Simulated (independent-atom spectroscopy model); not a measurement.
Simulated for a thin foil from relativistic binary-encounter-Bethe cross sections with tabulated yields, Coster-Kronig feeding and branching; no absorption or detector response. Only a fixed set of main lines is modelled (Kα, Kβ; from Sc Lℓ, Lη, Lα, Lβ1-4,6,15, Lγ1-3; from Gd Mα and Mβ, which are rough), and Siegbahn partners within 80 eV are merged at their weighted mean. Lines under 0.5 % are left out. Conditions: 60 keV beam, spectrum up to 20 keV.

Question: Which composition gives this spectrum?

```csv
energy (keV),relative intensity
1.120,3.9
1.155,1.5
1.282,84.8
1.317,35.8
1.384,5.0
3.045,3.7
3.272,1.2
3.443,100.0
3.663,42.0
3.734,17.4
3.792,0.76
3.905,11.8
4.132,5.1
4.376,3.4
10.532,47.9
11.724,7.0
```

In this model the signal per atom, relative to the largest, is 1.00 for the peak at 1.282, 0.884 for the peak at 3.443.

A. Sn₂As
B. Sn₃As₄
C. SnAs
D. Sn₄As₃

Answer: D. Assignments: 1.120 As Lℓ, 1.155 As Lη, 1.282 As Lα1,2, 1.317 As Lβ1, 1.384 As Lβ3,4, 3.045 Sn Lℓ, 3.272 Sn Lη, 3.443 Sn Lα1,2, 3.663 Sn Lβ1, 3.734 Sn Lβ3,4, 3.792 Sn Lβ6, 3.905 Sn Lβ2,15, 4.132 Sn Lγ1, 4.376 Sn Lγ2,3, 10.532 As Kα1,2, 11.724 As Kβ1,3. Intensity over signal per atom gives As 84.8/1.00 ≈ 85, Sn 100.0/0.884 ≈ 110, in the ratio 3 : 4.
